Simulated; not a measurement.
## HfGe2: computed property card

HfGe₂:
```cif
data_Ge4Hf2
_chemical_formula_sum 'Hf2 Ge4'
_space_group_name_H-M_alt 'P 1'
_space_group_IT_number 1
_cell_length_a 7.72585
_cell_length_b 7.72585
_cell_length_c 3.79392
_cell_angle_alpha 90.000
_cell_angle_beta 90.000
_cell_angle_gamma 151.269
loop_
_space_group_symop_operation_xyz
  'x, y, z'
loop_
_atom_site_label
_atom_site_type_symbol
_atom_site_fract_x
_atom_site_fract_y
_atom_site_fract_z
_atom_site_occupancy
Hf1 Hf 0.89517 0.10483 0.75000 1
Hf2 Hf 0.10483 0.89517 0.25000 1
Ge1 Ge 0.25026 0.74974 0.75000 1
Ge2 Ge 0.74974 0.25026 0.25000 1
Ge3 Ge 0.56116 0.43884 0.75000 1
Ge4 Ge 0.43884 0.56116 0.25000 1
```

Space group Cmcm (No. 63); conventional cell a = 3.834 Å, b = 14.969 Å, c = 3.794 Å, α = β = γ = 90.00°.

Method: plane-wave PAW PBE. Structure relaxed to zero pressure with the same functional. Other levels are named where they apply.

Cell and energy:

```json
{
 "volume_per_atom": "18.14 Å³",
 "density": "9.88 g/cm³",
 "Formation energy from the elements (no fitted shifts)": "-0.47 eV/atom"
}
```

Electronic structure:

```json
{
  "electronic_character": "metallic (no gap)",
  "Density of states at the Fermi level": "0.22 states/eV per atom (mean over ±0.08 eV)"
}
```

Mechanics:

```json
{
  "Bulk modulus (Birch–Murnaghan fit)": "110 GPa",
  "Pressure derivative B′": "4.3"
}
```

The workflow started from an entry of the Crystallography Open Database (COD). Whether it is the stable phase at ambient conditions was not checked. The PBE relaxation kept the symmetry of its start; its stability against distortions is not shown here. No spin polarisation was allowed. The references are the lowest solids computed at this level, not always the standard phases. Spin–orbit coupling is left out wherever it is not named.

Potentials: the later of the program's two PAW sets.
